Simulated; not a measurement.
An unnamed-code run. Input:

Unnamed-code input:
```yaml
crystal:
  lattice:
    - [6.3165444741, 0.0, 0.0]
    - [-3.1582722371, 5.4702879787, 0.0]
    - [0.0, 0.0, 4.5419779768]
  atoms:
    - { symbol: Y, position: [0.3333333333, 0.6666666667, 0.75] }
    - { symbol: Y, position: [0.6666666667, 0.3333333333, 0.25] }
    - { symbol: Al, position: [0.1449912377, 0.2899824753, 0.25] }
    - { symbol: Al, position: [0.8550087623, 0.7100175247, 0.75] }
    - { symbol: Al, position: [0.8550087623, 0.1449912377, 0.75] }
    - { symbol: Al, position: [0.1449912377, 0.8550087623, 0.25] }
    - { symbol: Al, position: [0.7100175247, 0.8550087623, 0.25] }
    - { symbol: Al, position: [0.2899824753, 0.1449912377, 0.75] }
kpoints:
  mp_grid: { grid: [8, 8, 9] }
  band_path:
    path:
      - [[0.0, 0.0, 0.0], [0.5, 0.0, 0.0], [0.3333333333, 0.3333333333, 0.0], [0.0, 0.0, 0.0], [0.0, 0.0, 0.5], [0.5, 0.0, 0.5], [0.3333333333, 0.3333333333, 0.5], [0.0, 0.0, 0.5]]  # Γ-M-K-Γ-A-L-H-A
      - [[0.5, 0.0, 0.5], [0.5, 0.0, 0.0]]  # L-M
      - [[0.3333333333, 0.3333333333, 0.5], [0.3333333333, 0.3333333333, 0.0]]  # H-K
    npoints: 12
hamiltonian:
  xc: r2scan
  pseudopotentials: { kind: paw }
scf:
  n_extra_bands: 16
  convergence: { dr2_threshold: 0.0000000001 }
  occupations: { method: gaussian, width: 0.1 }
checkpoint: { write: metal.run }
output:
  forces: true
  stress: true
  eigenvalues: true
  cutoff_correction: 700 eV
  dos:
    e_range: [-15.0, 12.0]
    de: 0.05
    nscf_kmesh: { grid: [12, 12, 14] }
    projected: { site_lists: { cell: [Al, Y] } }
```

Output (shortened):

```
Pseudopotentials: kind: paw
Pseudopotential: Y, paw, valence charge 11
Pseudopotential: Al, paw, valence charge 3
Functional definition: r2SCAN
Crystal: 8 atoms, lattice volume = 156.940 Å³
Basis set: ecut = 500 eV, 4025 PW (Γ), exchange–correlation on 192×192×144 points (64 copies of the dense FFT grid, shifted against one another)
Bands: 36, of which v1, the nominal top of the filled ones, is band 20 counted from 1 (19 counted from 0)
Symmetry: 24 space group operations
Space group: P63/mmc (ITA 194), of the structure as read, at distance tolerance 5.4e-5 Å
k-points: 50 of 576
PAW frozen core: Y, regenerated for the run's functional
PAW frozen core: Al, regenerated for the run's functional
Initial wavefunctions: pseudopotential atomic-orbital guess
Eigensolver: davidson
Functional: x = r2scan, c = r2scan; τ floored in thin density (d = 2e-4 eV/Å³)
SCF iter   1: F=—  HF=-10965.585973 eV  |F-HF|=—  |Δ(HF+E_count)|=         —  Δρ=3.78e-3  dr2=2.22e-2  dr2_τ=3.50e-2  ethr=1.77e-3  ⟨swp⟩=6.6  Hψ=9008  notcnv=0  defer=72
all-band conjugate gradients solve this SCF's bands
preconditioner: auto → Kerker (q_TF=auto, 2.172 Å⁻¹)
SCF iter   2: F=—  HF=-10965.713034 eV  |F-HF|=—  |Δ(HF+E_count)|=   1.27e-1  Δρ=2.81e-3  dr2=1.52e-2  dr2_τ=1.22e-4  ethr=5.56e-5  ⟨swp⟩=2.0  Hψ=3449  notcnv=0  defer=463
SCF iter   3: F=—  HF=-10965.711677 eV  |F-HF|=—  |Δ(HF+E_count)|=   1.36e-3  Δρ=3.73e-4  dr2=4.95e-4  dr2_τ=1.81e-4  ethr=3.79e-5  ⟨swp⟩=2.0  Hψ=2179  notcnv=0  defer=463
SCF iter   4: F=—  HF=-10965.712002 eV  |F-HF|=—  |Δ(HF+E_count)|=   3.26e-4  Δρ=1.66e-4  dr2=9.76e-5  dr2_τ=1.17e-6  ethr=1.24e-6  ⟨swp⟩=2.8  Hψ=2224  notcnv=0  defer=463
SCF iter   5: F=—  HF=-10965.711993 eV  |F-HF|=—  |Δ(HF+E_count)|=   9.36e-6  Δρ=3.65e-5  dr2=1.54e-6  dr2_τ=1.28e-7  ethr=2.44e-7  ⟨swp⟩=2.0  Hψ=1833  notcnv=0  defer=463
SCF iter   6: F=—  HF=-10965.711971 eV  |F-HF|=—  |Δ(HF+E_count)|=   2.23e-5  Δρ=1.02e-5  dr2=3.96e-7  dr2_τ=1.10e-8  ethr=3.86e-9  ⟨swp⟩=2.4  Hψ=2101  notcnv=0  defer=463
SCF iter   7: F=—  HF=-10965.711971 eV  |F-HF|=—  |Δ(HF+E_count)|=   3.59e-8  Δρ=4.47e-6  dr2=5.42e-8  dr2_τ=4.77e-10  ethr=9.91e-10  ⟨swp⟩=2.2  Hψ=1737  notcnv=0  defer=463
SCF iter   8: F=—  HF=-10965.711971 eV  |F-HF|=—  |Δ(HF+E_count)|=   1.27e-8  Δρ=2.81e-7  dr2=1.17e-10  dr2_τ=3.27e-12  ethr=1.36e-10  ⟨swp⟩=2.0  Hψ=1842  notcnv=0  defer=463
SCF iter   9: F=-10965.711971 eV  HF=-10965.711971 eV  |F-HF|=7.28e-12  |Δ(HF+E_count)|=  6.18e-11  Δρ=9.69e-8  dr2=1.81e-11  dr2_τ=4.77e-13  ethr=1.00e-12  ⟨swp⟩=10.6  Hψ=9074  notcnv=0
SCF 1 converged in 9 iterations: F = -10965.711971 eV  dr2 = 1.81e-11
NSCF: frozen V_eff on 111 k-points
NSCF: frozen V_eff on 152 k-points
SCF converged after 9 iterations
Free energy (F): -10965.711971 eV
Harris-Foulkes:  -10965.711971 eV  (|F-HF|=7.28e-12)
Internal energy: -10965.697999 eV  (E = F + TS)
E sigma→0 (E₀):  -10965.704985 eV
Entropy (-TS):   -0.013972 eV (-1.747 meV/atom)
Estimated correction to a cutoff of 700 eV: -0.003805 eV
Fermi energy:    8.730550 eV
--- Per-component energies (eV) ---
  E_band       = -193.255546
  E_kinetic    = 749.537884
  E_local      = -1359.931897  (includes V_loc(G=0)·N_el)
  E_nonlocal   = 158.884546
  E_hartree    = 489.529185
  E_xc         = -557.232996
  E_vxc        = -631.415568  (∫ρ·V_xc dr)
  E_paw        = -8522.924468  (= ΣΔE_a)
  E_vpaw       = -120.453567  (= ΣTr[D̂ρ^β])
  E_aug_tail   = 0.000002  (compensation charges beyond the density's cutoff)
  E_vtau       = 31.064636  (kinetic-family band-sum trace: ∫τ·v_τ [+ j·A + Jᵃ·Aᵃ] dr)
  E_ewald      = -1922.891699
  E_core_change = -0.668555  (= ΣΔE_core)
  E_smearing   = -0.013972  (= −TS)
  E_closure    = 0.000000  (closes the sum)
  Σ components = -10965.711971   (vs F -10965.711971, Δ=0.00e0)
  [band-id]    e_kinetic+e_local+e_nonlocal+2·e_hartree+e_vxc+e_vpaw+e_augmentation_tail+e_vtau = -193.255595   (vs E_band -193.255546, Δ=-4.89e-5)
--- Forces (eV/Å), atoms counted from 1 ---
  atom   1  Y      0.00000000     0.00000000     0.00000000
  atom   2  Y      0.00000000     0.00000000     0.00000000
  atom   3  Al     0.00000000     0.00006883     0.00000000
  atom   4  Al     0.00000000    -0.00006883     0.00000000
  atom   5  Al    -0.00005961     0.00003442     0.00000000
  atom   6  Al     0.00005961    -0.00003442     0.00000000
  atom   7  Al    -0.00005961    -0.00003442     0.00000000
  atom   8  Al     0.00005961     0.00003442     0.00000000
  max |Σ_I F_I| component: 2.78e-17 eV/Å
--- Stress (GPa, compression-positive) ---
        0.000833       0.000000       0.000000
        0.000000       0.000833       0.000000
        0.000000       0.000000       0.000612
  P = ⅓ Tr σ = 0.0008 GPa (0.008 kbar)
  The stress holds the Pulay correction. Without it, at fixed plane waves, as pw.x and ABINIT print it: P = -0.0133 GPa
  The stress includes an estimate of the error left by incomplete SCF convergence (largest component 0.0000 GPa).
--- Band table (eV; the first three rows and the last of 50) ---
  k-point 0: bands = ["-34.9991", "-34.9916", "-14.4385", "-14.4385", "-14.4293", "-14.3863", "-14.3804", "-14.3804", "-1.5232", "2.7505", "2.7505", "4.1943", "4.9714", "5.3505", "5.3505", "5.5650", "7.2378", "8.3404", "8.3404", "8.8615", "8.8615", "9.4848", "9.4848", "10.3154", "11.1832", "11.1832", "12.2130", "12.3544", "12.7397", "12.8318", "12.8318", "13.7365", "13.7365", "13.9020", "13.9020", "15.7229"]
  k-point 1: bands = ["-34.9988", "-34.9917", "-14.4362", "-14.4362", "-14.4330", "-14.3927", "-14.3816", "-14.3816", "-1.4243", "2.8286", "2.8286", "4.1330", "4.3057", "5.3692", "5.3692", "5.9040", "7.6869", "7.6869", "7.9525", "8.4887", "8.4887", "10.0740", "10.0740", "10.4050", "11.4269", "11.6124", "11.6124", "12.4384", "13.0543", "13.0543", "13.2806", "13.7958", "13.7958", "13.9869", "13.9869", "15.0506"]
  k-point 2: bands = ["-34.9978", "-34.9920", "-14.4418", "-14.4297", "-14.4297", "-14.4092", "-14.3852", "-14.3852", "-1.1301", "2.9491", "3.0618", "3.0618", "4.6305", "5.3942", "5.3942", "6.2673", "6.7741", "6.7741", "7.8081", "7.8081", "9.2526", "10.5717", "10.6541", "10.8123", "10.8123", "12.2980", "12.2980", "12.6904", "13.4260", "13.4260", "13.6431", "13.7249", "14.3163", "14.3163", "14.3316", "14.3316"]
  k-point 49: bands = ["-34.9943", "-34.9941", "-14.4707", "-14.4694", "-14.4143", "-14.3990", "-14.3860", "-14.3840", "0.5129", "1.2920", "2.8104", "3.1614", "3.5794", "3.8926", "6.2533", "6.5654", "7.1101", "7.2919", "8.3822", "8.4348", "9.4636", "9.9915", "10.7084", "10.8591", "11.2161", "11.4543", "12.1493", "12.2206", "12.4858", "12.7391", "13.9914", "14.2594", "14.4715", "14.9465", "15.2445", "15.4136"]
  band table: 36 of 36 bands, residual norms ≤ 1.0e-3 eV
```

Cost: about 2.1 core-minutes (a rough figure) on shared cores.

Space group P6_3/mmc. The first step of the workflow began from a Materials Project structure, measured or hypothetical; the Crystallography Open Database copy checked does not list it. Its standing as an ambient phase is unchecked. Symmetry was held in the r²SCAN relaxation; its stability against distortions is not shown here. No spin polarisation was allowed. Axis ratios of metals converge slowly with the k-mesh, so a and c are less sure than the volume. Spin–orbit coupling is left out wherever it is not named.

Potentials: the later of the program's two PAW sets.

The unnamed code is a plane-wave DFT program.
